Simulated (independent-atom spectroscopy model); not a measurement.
TaN: X-ray fluorescence

Material: TaN, density 14.3 g/cm³ (nominal value). Calculated with the Sherman equation for a thick sample under monochromatic light: primary fluorescence only, ideal detector. Only a fixed set of main lines is modelled (Kα, Kβ; from Sc Lℓ, Lη, Lα, Lβ1-4,6,15, Lγ1-3; from Gd Mα and Mβ, which are rough), and Siegbahn partners within 80 eV are merged at their weighted mean. Lines under 1 keV or 0.3 % are left out.

Input settings:

```yaml
task: "xrf"
elements: ["Ta", "N"]
counts: [1, 1]
density: 14.3   # g/cm^3
photon_energy: 20.216   # keV
incidence_angle: 45   # deg
take_off_angle: 45   # deg
```

Conditions: 20.216 keV photons, incidence 45°, take-off 45° from the surface.

| energy (keV) | assignment | relative intensity | depth (μm) |
| --- | --- | --- | --- |
| 1.709 | Ta Mα1,2 | 3.0 | 0.41 |
| 1.766 | Ta Mβ | 0.61 | 0.24 |
| 7.173 | Ta Lℓ | 3.6 | 1.9 |
| 8.140 | Ta Lα1,2 | 100.0 | 2.4 |
| 8.428 | Ta Lη | 1.8 | 2.6 |
| 9.213 | Ta Lβ4 | 14.2 | 3.0 |
| 9.316 | Ta Lβ6 | 1.4 | 3.1 |
| 9.343 | Ta Lβ1 | 80.6 | 3.1 |
| 9.488 | Ta Lβ3 | 18.9 | 3.2 |
| 9.651 | Ta Lβ2,15 | 23.4 | 3.3 |
| 10.895 | Ta Lγ1 | 10.2 | 2.1 |
| 11.251 | Ta Lγ2,3 | 4.8 | 1.8 |

The depth is the 1/e sampling depth of each line in this geometry.

No peak is listed for N: its lines are not excited, lie outside the range or fall under the cut.
